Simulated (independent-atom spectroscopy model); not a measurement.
**X-ray reflectivity of Sn / ZrN / Si**

Simulated: specular X-ray reflectivity by Parratt recursion with Névot-Croce roughness and Henke factors; no beam divergence or background; θ is the grazing angle of incidence, not 2θ. Photon energy 8047.8 eV; layers from the top.

```
layer  density (g/cm³)  thickness (nm)  roughness of its top (nm)
   Sn             6.61            16.3                       0.12
  ZrN              6.5            42.8                       0.16
   Si             2.33       substrate                       0.99
```

(θ (°), log₁₀ R): (0.070, -0.02), (0.090, -0.03), (0.110, -0.03), (0.130, -0.04), (0.150, -0.05), (0.170, -0.05), (0.190, -0.06), (0.210, -0.07), (0.230, -0.09), (0.250, -0.10), (0.270, -0.12), (0.290, -0.15), (0.310, -0.19), (0.330, -0.28), (0.350, -0.54), (0.370, -0.75), (0.390, -0.79), (0.410, -1.14), (0.430, -1.06), (0.450, -1.42), (0.470, -1.47), (0.490, -1.48), (0.510, -1.96), (0.530, -1.61), (0.550, -1.77), (0.570, -2.08), (0.590, -1.77), (0.610, -1.94), (0.630, -2.31), (0.650, -2.03), (0.670, -2.14), (0.690, -2.61), (0.710, -2.32), (0.730, -2.30), (0.750, -2.71), (0.770, -2.54), (0.790, -2.37), (0.810, -2.63), (0.830, -2.76), (0.850, -2.52), (0.870, -2.63), (0.890, -2.98), (0.910, -2.82), (0.930, -2.76), (0.950, -3.07), (0.970, -3.13), (0.990, -2.90), (1.010, -3.01), (1.030, -3.23), (1.050, -3.04)

The reflectivity stays below one half from 0.35° on. Away from its ends the grid shows 10 minima deeper than 0.02 in log₁₀ R, and log₁₀ R is -3.0 at 1.05°. Above the critical angle this step would barely resolve the fastest fringes.
